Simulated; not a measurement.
Na (hcp (Mg type), P6_3/mmc) at seven volumes, DFT-PBEsol with PAW potentials, shape and atoms relaxed at each. One row is withheld.

| V (Å³/atom) | P (GPa) |
|---|---|
| 33.096 | 0.88 |
| 34.187 | 0.54 |
| 35.278 | 0.25 |
| 36.369 | 0.00 |
| 37.460 | -0.22 |
| 38.551 | -0.41 |
| 39.642 | ? |

**Question.** Fit the shown pressures and predict the withheld one.

**Answer.** P = (3/2)B₀(x^(7/2) − x^(5/2))[1 + (3/4)(B′ − 4)(x − 1)] with x = (V₀/V)^(2/3). Least squares on the six rows gives V₀ = 36.361 Å³/atom, B₀ = 7.8 GPa, B′ = 3.79. At V = 39.642, x = 0.9440 and P = -0.57 GPa. The run itself gave -0.58 GPa.

The workflow started from a Materials Project entry (that database holds measured and hypothetical structures alike); the Crystallography Open Database files this formula in space group No. 194, but the cells were not matched. It is not the phase usual at ambient conditions (space group No. 229). The PBEsol relaxation kept the symmetry of its start; of distortions, only those at the zone centre were tested.

Potentials: the earlier of the program's two PAW sets. The files were generated under PBE; for other functionals the program regenerates the frozen cores, and for LDA and PBEsol the local potential too.
